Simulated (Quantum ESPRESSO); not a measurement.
# Computed records: Si₂BPC₄ (made-up cell), AlSi₂PC₄ (made-up cell), MgAl₃N₃O (made-up cell), GaSi₂Ge₄P (made-up cell)

Computed with Quantum ESPRESSO 7.5. Calculation on a made-up crystal cell, not a measurement, the moved input of one more run found from cubic fits through the family: the fits match the computed values on one interval only; periodic Kohn-Sham density functional theory in plane waves with PseudoDojo standard norm-conserving scalar-relativistic pseudopotentials, each functional with its own files (v0.5 for PBE, v0.4.1 for LDA and PBEsol), no spin polarisation, no spin-orbit coupling, atoms not relaxed, stress positive in tension, energies less a fixed whole-eV offset for each atom's element; levels are Kohn-Sham levels at fractions of this cell's reciprocal vectors, counted from the reference band (half the neutral cell's valence electrons, rounded up) at Gamma; error bars cover cutoff and k-mesh only, not smearing or the files; added strain carries the atoms with the cell, and shear is the tensor component; each bar is the largest change over components, and at least 0.002 eV, 0.002 eV per angstrom or 0.02 GPa; energies are for the whole cell, and the offsets were chosen from early runs and are not element reference energies.

Common to all runs: functional pbe; scf tolerance 1e-07 eV; electrons removed 0; structure shown one run of the family, not the further run.

(1) Si₂BPC₄ (made-up cell)

Reference structure:
```
Si2BPC4
1.0
      4.3387    -0.0496    -0.0478
     -0.0496     4.3379    -0.0582
     -0.0478    -0.0582     4.3075
P Si B C
1 2 1 4
Direct
  0.00059 0.00772 0.00624
  -0.00411 0.50678 0.50277
  0.50493 0.00376 0.50137
  0.49712 0.49953 -0.00424
  0.24571 0.25023 0.25026
  0.25334 0.75036 0.74604
  0.75112 0.24910 0.74927
  0.75069 0.74525 0.25048
```

* lattice type: zincblende/diamond
* cutoff: 1116 eV
* fermi dirac smearing: 0.025 eV
* moved input: shift of site 2 along x
* moved input in the structure shown: 0.0047 Å
* further run fx on site 2: -1.257 eV/Å
* further run fx on site 6: 1.107 eV/Å
* further run fx on site 8: -0.757 eV/Å
* further run fy on site 6: 0.397 eV/Å
* k mesh: 4 x 4 x 4, shifted by half a step
* moved input of the further run: 0.0578 Å
* interval low: 0.05764 Å
* interval high: 0.058 Å
* energy against integrated force or stress: 1.076e-06 eV
* error bar energy: 0.005802 eV
* error bar force: 0.002 eV/Å

Atoms:
```
atoms element  atom site  atom energy offset (eV)
            P          1                     -189
           Si          2                     -115
           Si          3                     -115
            B          4                      -79
            C          5                     -163
            C          6                     -163
            C          7                     -163
            C          8                     -163
```

Family:
```
moved input (Å)  fx on site 2 (eV/Å)  fx on site 6 (eV/Å)  fx on site 8 (eV/Å)  fy on site 6 (eV/Å)
        -0.0851                2.652                0.072               -1.629               -0.383
        -0.0362                1.333                0.403               -1.318               -0.159
         0.0047                0.211                0.699               -1.067                0.062
         0.0432               -0.853                0.993                -0.84                0.299
         0.0658               -1.479                1.171               -0.712                0.452
          0.092               -2.202                1.381               -0.569                0.643
```

(2) AlSi₂PC₄ (made-up cell)

Reference structure:
```
AlSi2PC4
1.0
      4.4498     0.0080     0.0000
      0.0080     4.4498     0.0000
      0.0000     0.0000     4.4498
Al Si P Si C
1 1 1 1 4
Direct
  -0.00150 -0.00148 0.00434
  0.00195 0.49231 0.50074
  0.50530 0.00006 0.48899
  0.50603 0.49866 0.00220
  0.23822 0.25740 0.26028
  0.25833 0.74609 0.75754
  0.74127 0.24911 0.74810
  0.75571 0.75730 0.25010
```

* lattice type: zincblende/diamond
* cutoff: 1116 eV
* fermi dirac smearing: 0.025 eV
* moved input: added strain, shear xy
* moved input in the structure shown: 0.0018
* further run fz on site 1: -0.728 eV/Å
* further run stress xy: 5.66 GPa
* further run fz on site 2: 1.327 eV/Å
* further run fz on site 8: 1.511 eV/Å
* k mesh: 4 x 4 x 4, shifted by half a step
* moved input of the further run: 0.0118
* interval low: 0.01157
* interval high: 0.012
* energy against integrated force or stress: 0.0006074 eV
* error bar energy: 0.006487 eV
* error bar stress: 0.05619 GPa
* error bar force: 0.002 eV/Å

Atoms:
```
atoms element  atom site  atom energy offset (eV)
           Al          1                      -64
           Si          2                     -115
            P          3                     -189
           Si          4                     -115
            C          5                     -163
            C          6                     -163
            C          7                     -163
            C          8                     -163
```

Family:
```
moved input  fz on site 1 (eV/Å)  stress xy (GPa)  fz on site 2 (eV/Å)  fz on site 8 (eV/Å)
    -0.0224                -1.66            -9.79                0.847                1.998
    -0.0132               -1.406            -5.63                0.975                 1.86
     0.0018               -0.999             1.14                1.185                1.648
     0.0091               -0.801             4.44                1.288                1.547
     0.0155               -0.626             7.34                1.381                 1.46
     0.0202                 -0.5             9.48                 1.45                1.396
```

(3) MgAl₃N₃O (made-up cell)

Reference structure:
```
MgAl3N3O
1.0
      4.1803     0.0000     0.0000
      0.0000     4.1803     0.0000
      0.0000     0.0000     4.1803
Al Mg Al N O
2 1 1 3 1
Direct
  -0.01330 -0.01715 0.02208
  -0.00359 0.52834 0.52853
  0.50571 0.00947 0.52403
  0.50633 0.48276 -0.00074
  0.52039 -0.00060 -0.00426
  0.47420 0.48346 0.50891
  0.98644 -0.01517 0.48836
  1.00055 0.50188 -0.00211
```

- lattice type: rocksalt
- cutoff: 1143 eV
- fermi dirac smearing: 0.025 eV
- moved input: shift of site 6 along y
- moved input in the structure shown: -0.0274 Å
- further run fy on site 6: -1.75 eV/Å
- further run fy on site 3: 0.302 eV/Å
- further run fy on site 5: 0.354 eV/Å
- further run fy on site 7: 1.118 eV/Å
- k mesh: 4 x 4 x 4, shifted by half a step
- moved input of the further run: 0.1438 Å
- interval low: 0.1436 Å
- interval high: 0.1441 Å
- energy against integrated force or stress: 0.0001664 eV
- error bar energy: 0.003083 eV
- error bar force: 0.002 eV/Å

Atoms:
```
atoms element  atom site  atom energy offset (eV)
           Al          1                      -64
           Al          2                      -64
           Mg          3                    -1617
           Al          4                      -64
            N          5                     -283
            N          6                     -283
            N          7                     -283
            O          8                     -452
```

Family:
```
moved input (Å)  fy on site 6 (eV/Å)  fy on site 3 (eV/Å)  fy on site 5 (eV/Å)  fy on site 7 (eV/Å)
         -0.165                4.505               -2.758               -0.837               -0.063
        -0.0631                2.108               -1.426               -0.442                0.326
        -0.0274                1.389               -1.076               -0.304                0.462
         0.0724               -0.458               -0.257                 0.08                0.844
         0.0921               -0.811               -0.105                0.156                0.919
         0.1605               -2.061                0.441                0.419                1.182
```

(4) GaSi₂Ge₄P (made-up cell)

Reference structure:
```
GaSi2Ge4P
1.0
      5.5535     0.0371     0.0224
      0.0371     5.5286     0.0266
      0.0224     0.0266     5.6136
Ge Si Ge P Ga Ge Si Ge
1 1 1 1 1 1 1 1
Direct
  -0.00867 0.01855 -0.01639
  0.02742 0.51519 0.48824
  0.51335 0.01265 0.51560
  0.50188 0.52061 -0.01785
  0.25264 0.23665 0.26337
  0.23659 0.77645 0.74490
  0.73371 0.23204 0.75590
  0.75566 0.75964 0.24795
```

- lattice type: zincblende/diamond
- cutoff: 1088 eV
- fermi dirac smearing: 0.1 eV
- moved input: shift of site 7 along y
- moved input in the structure shown: 0.0402 Å
- further run fy on site 7: 3.305 eV/Å
- further run free energy less offsets: -1.91 eV
- further run fz on site 3: -1.27 eV/Å
- further run fx on site 3: -0.659 eV/Å
- k mesh: 6 x 6 x 6, shifted by half a step
- moved input of the further run: 0.0718 Å
- interval low: 0.07093 Å
- interval high: 0.07262 Å
- energy against integrated force or stress: 1.524e-05 eV
- error bar energy: 0.002 eV
- error bar force: 0.003506 eV/Å

Atoms:
```
atoms element  atom site  atom energy offset (eV)
           Ge          1                    -2430
           Si          2                     -115
           Ge          3                    -2430
            P          4                     -189
           Ga          5                    -2080
           Ge          6                    -2430
           Si          7                     -115
           Ge          8                    -2430
```

Family:
```
moved input (Å)  fy on site 7 (eV/Å)  free energy less offsets (eV)  fz on site 3 (eV/Å)  fx on site 3 (eV/Å)
        -0.0841                5.009                         -1.259               -2.101               -1.389
        -0.0561                4.724                         -1.395               -1.935               -1.244
         0.0402                3.671                           -1.8                -1.42               -0.792
         0.0539                3.514                         -1.849               -1.354               -0.734
         0.0841                3.161                          -1.95               -1.214               -0.609
         0.0944                3.039                         -1.982               -1.167               -0.568
```
